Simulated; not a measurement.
Relaxing NiAs-type AcSe

Computed with an electronic-structure code (plane waves, PAW, 600 eV cutoff): PBEsol, scalar-relativistic, no spin polarisation, 10×10×4 k-mesh, Gaussian smearing of 0.05 eV. The datasets are the program's generated set soft_2.

The start was a prototype's sites filled with these elements, not a measured cell.

The first cell:

```
CELL_PARAMETERS angstrom
4.81628 0.00000 0.00000
-2.40814 4.17102 0.00000
0.00000 0.00000 6.71271
ATOMIC_POSITIONS crystal
Ac 0.00000 0.00000 0.00000
Ac 0.00000 0.00000 0.50000
Se 0.33333 0.66667 0.25000
Se 0.66667 0.33333 0.75000
```

The first steps of the search for zero pressure:

```csv
run,level,k-mesh,kind,V (Å³/atom),P (GPa),gap on the mesh (eV)
1,PBEsol,4×4×4,fixed cell,33.71,-1.3,metal
2,PBEsol,4×4×4,"shape and atoms relaxed, volume fixed",33.71,-4.6,metal
```

(1) At which volume does PBEsol reach zero pressure?

Answer:

(1) 30.93 Å³/atom, about 8.3 % under the start.

The steps that followed:

```csv
run,level,k-mesh,kind,V (Å³/atom),P (GPa),E − E(final) (meV/atom),gap on the mesh (eV)
3,PBEsol,4×4×4,"shape and atoms relaxed, volume fixed",32.68,-3.5,–,metal
4,PBEsol,4×4×4,"shape and atoms relaxed, volume fixed",31.05,-0.9,–,metal
5,PBEsol,4×4×4,"shape and atoms relaxed, volume fixed",30.59,0.1,–,metal
6,PBEsol,10×10×4,"shape and atoms relaxed, volume fixed",30.59,0.7,0.8,metal
7,PBEsol,10×10×4,"shape and atoms relaxed, volume fixed",30.74,0.4,0.2,metal
8,PBEsol,10×10×4,"shape and atoms relaxed, volume fixed",30.93,0.0,0.0,metal
```

The final structure (symmetry read at 0.01 Å). Symmetry: P6_3/mmc, No. 194, hexagonal system. The conventional cell has a = 4.231 Å, b = 4.231 Å, c = 7.982 Å, α = 90.00°, β = 90.00°, γ = 120.00°. Ac (site symmetry -3m) has 6 Se at 3.15 Å as nearest neighbours. Se (site symmetry -6m2) has 6 Ac at 3.15 Å as nearest neighbours. (Shells end 15 % past the nearest neighbour.)

| atom | site | symmetry | x | y | z |
| --- | --- | --- | --- | --- | --- |
| Ac | 2a | -3m. | 0.0000 | 0.0000 | 0.0000 |
| Se | 2c | -6m2 | 0.3333 | 0.6667 | 0.2500 |

At the final geometry the gap, band path included, is zero (metallic). Against the elements' standard states, run alike and uncorrected, the formation energy is -1.74 eV/atom. The runs in the table took roughly 10 core-minutes.

**Reading the result.**

A formal count (Ac³⁺, Se²⁻) leaves 1 electron a formula unit beyond the anions' closed shells. It goes into the bands above the anion p states, which fits the metal found.

No spin–orbit coupling, a notable omission for heavy elements.
